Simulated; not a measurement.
Consider the following.

SnO2:
```cif
data_O2Sn
_chemical_formula_sum 'Sn1 O2'
_space_group_name_H-M_alt 'P-3m1'
_space_group_IT_number 164
_space_group_name_Hall '-P 3 2"'
_cell_length_a 3.22802
_cell_length_b 3.22802
_cell_length_c 5.51326
_cell_angle_alpha 90.000
_cell_angle_beta 90.000
_cell_angle_gamma 120.000
loop_
_atom_site_label
_atom_site_type_symbol
_atom_site_symmetry_multiplicity
_atom_site_Wyckoff_symbol
_atom_site_fract_x
_atom_site_fract_y
_atom_site_fract_z
_atom_site_occupancy
Sn1 Sn 1 a 0.00000 0.00000 0.00000 1
O1 O 2 d 0.33333 0.66667 0.18348 1
```

This is the PBE-relaxed structure.

All from PBE (plane waves, PAW), unless another level is named. Give the electron effective mass.

0.31, 0.31, 0.75 mₑ (principal values).

What about the smallest direct gap on the standard path?

2.64 eV.

Next, the band gap?

2.30 eV (indirect).

And the formation energy from the elements (no fitted shifts)?

-1.44 eV/atom.

Predict the weight of the conduction-edge state by species (Voronoi cells).

O 69 %, Sn 31 %.

A made-up cell: these elements were put on the sites of a structure type; neither database checked (COD, Materials Project) lists it. It is not the phase usual at ambient conditions (space group No. 136). The PBE relaxation kept the symmetry of its start; its stability against distortions is not shown here. A crystal of weakly bound layers computed without a dispersion correction: the cell and the soft elastic constants depend strongly on that. The references are the lowest solids computed at this level, not always the standard phases (solids in place of the gases). Spin–orbit coupling is left out wherever it is not named.

Potentials: the later of the program's two PAW sets.
